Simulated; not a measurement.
The start is a generated cell, NiO built in the AFLOW prototype AB_tP4_129_c_c (B11, as in TiCu). The cell and all atomic positions are relaxed at zero pressure with PBEsol (plane waves to 420 eV, PAW, scalar-relativistic). The first steps use a coarse 8×8×5 k-mesh.

Input geometry:
```
NiO
1.0
    2.78459     0.00000     0.00000
    0.00000     2.78459     0.00000
    0.00000     0.00000     5.30479
Ni O
2 2
Cartesian
  1.39230   0.00000   3.44812
  0.00000   1.39230   1.85668
  1.39230   0.00000   0.53048
  0.00000   1.39230   4.77431
```
Spin-polarised start, with parallel moments on Ni.

```yaml
initial_pressure: "-20 GPa (negative: the cell is under tension)"
outcome: The space group goes from P4/nmm (No. 129) to Fm-3m (No. 225); the end is rock salt type, with 2 atoms in the primitive magnetic cell
energy_released: 1.16 eV/atom
volume_change: -15.3 %, from 10.28 to 8.71 Å³/atom
band_gap_at_the_end: no gap (metallic)
moments_at_the_end: net 0.62 μB/atom, ferromagnetic
optimiser_moves: 24
```

Relaxed structure:

```cif
data_Ni4O4
_chemical_formula_sum 'Ni4 O4'
_space_group_name_H-M_alt 'Fm-3m'
_space_group_IT_number 225
_space_group_name_Hall '-F 4 2 3'
_cell_length_a 4.11487
_cell_length_b 4.11487
_cell_length_c 4.11487
_cell_angle_alpha 90.000
_cell_angle_beta 90.000
_cell_angle_gamma 90.000
loop_
_atom_site_label
_atom_site_type_symbol
_atom_site_symmetry_multiplicity
_atom_site_Wyckoff_symbol
_atom_site_fract_x
_atom_site_fract_y
_atom_site_fract_z
_atom_site_occupancy
Ni1 Ni 4 b 0.50000 0.50000 0.50000 1
O1 O 4 a 0.00000 0.00000 0.00000 1
```
(The calculation used a cell of 2 atoms; values per cell refer to that cell.)

Final values are on a 19×19×19 k-mesh of the relaxed cell. Spin state reached: ferromagnetic (net 0.62 μB/atom), from parallel starting moments; other spin orders were not run from this start. Real NiO is an antiferromagnetic insulator. The d or f electrons are treated with no Hubbard U. A magnetic insulating state can be missed without it.

The run could not lose the symmetry of its start.
